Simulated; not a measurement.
Here is the system:

RuPtN2:
```yaml
crystal:
  lattice:
    - [1.40039, 0.80851, 6.38841]
    - [-1.40039, 0.80851, 6.38841]
    - [0.00000, -1.61703, 6.38841]
  atoms:
    - { symbol: Ru, position: [0.50000, 0.50000, 0.50000] }
    - { symbol: Pt, position: [0.00000, 0.00000, 0.00000] }
    - { symbol: N, position: [0.89825, 0.89825, 0.89825] }
    - { symbol: N, position: [0.10175, 0.10175, 0.10175] }
```

This is the PBEsol-relaxed structure.

### Question
All from plane-wave PAW PBEsol, unless another level is named. Estimate the electronic character.

### Answer
metallic (no gap).

### Question
And the density of states at the Fermi level?

### Answer
1.0 states/eV per atom (mean over ±0.08 eV).

### Question
What about the formation energy from the elements (no fitted shifts)?

### Answer
0.30 eV/atom.

Space group R-3m. The start of the workflow was typed in or built on a structure type; neither database checked (COD, Materials Project) lists it. Its standing as an ambient phase is unchecked. Symmetry was held in the PBEsol relaxation; its stability against distortions is not shown here. The workflow began spin-polarised and lost its moments. Its formation energy is positive at this level, so the cell may be metastable or incomplete. The references are the lowest solids computed at this level, not always the standard phases (solids in place of the gases). Scalar-relativistic: spin–orbit coupling is off unless named, which matters more the heavier the elements.

Potentials: the later of the program's two PAW sets.
